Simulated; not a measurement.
Zr4B and its competing phases

The calculation used DFT PBE, scalar-relativistic, plane waves, PAW. Settings: cutoff 420 eV, Γ-centred meshes spaced at most about 0.3 Å⁻¹, and about 0.25 Å⁻¹ or finer for metals (2π included), Gaussian smearing. No spin polarisation.

The zero of energy is the elements' standard structures at the same level; no fitted shifts are applied.

All energies are static (0 K, no zero-point motion).

The competitors are the elements and 3 reference phases of this chemical system (from databases or known types: ZrB, ZrB12, ZrB2), relaxed at the same level; other known phases may be missing.

The candidate was reached from: OsCl4 type (Cmmm).

```
CELL_PARAMETERS angstrom
3.30808 -4.57762 0.00000
3.30808 4.57762 0.00000
0.00000 0.00000 3.40395
ATOMIC_POSITIONS crystal
Zr 0.74967 0.74967 0.50000
Zr 0.25033 0.25033 0.50000
Zr 0.74415 0.25585 0.00000
Zr 0.25585 0.74415 0.00000
B 0.00000 0.00000 0.00000
```

Q: Is it stable, and against what?

A: Not stable. Its formation energy is -0.126 eV/atom. The lowest competing mixture at this composition is this:

```
phase       space group             source  share of atoms  ΔE_f (eV/atom)
   Zr                 -            element          0.7000         -0.0009
 ZrB2  P6/mmm (No. 191)  Materials Project          0.3000          -1.019
```

The lowest database cell of Zr (-0.0009) lies slightly below the reference, hence the non-zero entry.

The mixture lies at -0.306 eV/atom, and the candidate lies 180 meV/atom above it. The candidate matches no cell in the subsets of the Crystallography Open Database and the Materials Project at hand. It is metastable at best. Whether it is a true minimum wasn't tested by phonons.
